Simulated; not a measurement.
# InCu: distorted cells

Computed with DFT PBE, scalar-relativistic, plane waves, PAW.

Plane waves to 420 eV, a k mesh through Γ of 12×12×8 on the computed 4-atom cell and Gaussian smearing (0.10 eV); no spin polarisation.

Reference cell:

```yaml
crystal:
  lattice:
    - [4.17664, 0.00000, 0.00000]
    - [-2.08832, 3.61707, 0.00000]
    - [0.00000, 0.00000, 4.93565]
  atoms:
    - { symbol: In, position: [0.33333, 0.66667, 0.25000] }
    - { symbol: In, position: [0.66667, 0.33333, 0.75000] }
    - { symbol: Cu, position: [0.00000, 0.00000, 0.50000] }
    - { symbol: Cu, position: [0.00000, 0.00000, 0.00000] }
```

Each variant moves atoms of this cell by the vectors given, if any (Å), and then applies a symmetric strain (tensor components, Cartesian axes). The reference cell isn't relaxed at this level. Energies are per atom at zero smearing, counted from the lowest variant. Pressure is positive in compression.

1. strain (xx yy zz yz xz xy, %) 2.26 2.26 3.76 0.00 0.00 0.00; moves: In1 (0.000, 0.000, -0.032); In2 (0.000, 0.000, -0.013); Cu3 (0.000, 0.000, 0.049); Cu4 (0.000, 0.000, -0.004)
2. no strain; moves: Cu4 (0.000, 0.045, 0.000)
3. strain (xx yy zz yz xz xy, %) -2.56 -2.56 -1.06 0.00 0.00 0.00
4. strain (xx yy zz yz xz xy, %) 2.03 2.03 -3.97 0.00 0.00 0.00

```json
{"variant": "1", "ΔE (meV/atom)": "1.2", "P (GPa)": "-2.40", "largest force (eV/Å)": "0.32", "space group": "P3m1"}
{"variant": "2", "ΔE (meV/atom)": "0.0", "P (GPa)": "3.21", "largest force (eV/Å)": "0.20", "space group": "Cm"}
{"variant": "3", "ΔE (meV/atom)": "42.2", "P (GPa)": "9.36", "largest force (eV/Å)": "0.00", "space group": "P6_3/mmc"}
{"variant": "4", "ΔE (meV/atom)": "6.3", "P (GPa)": "3.71", "largest force (eV/Å)": "0.00", "space group": "P6_3/mmc"}
```

Timing: 4 timed runs behind this (PBE single point; inputs of 4 atoms) took 15 s to 1.9 min of wall time each, on one thread (processor not recorded). Launch command: `dft run input.yaml --threads 1 --pin off --max-ram 1331MiB --backend cpu --events-out ev --progress --plain --runs-dir out`. The program was a development build.
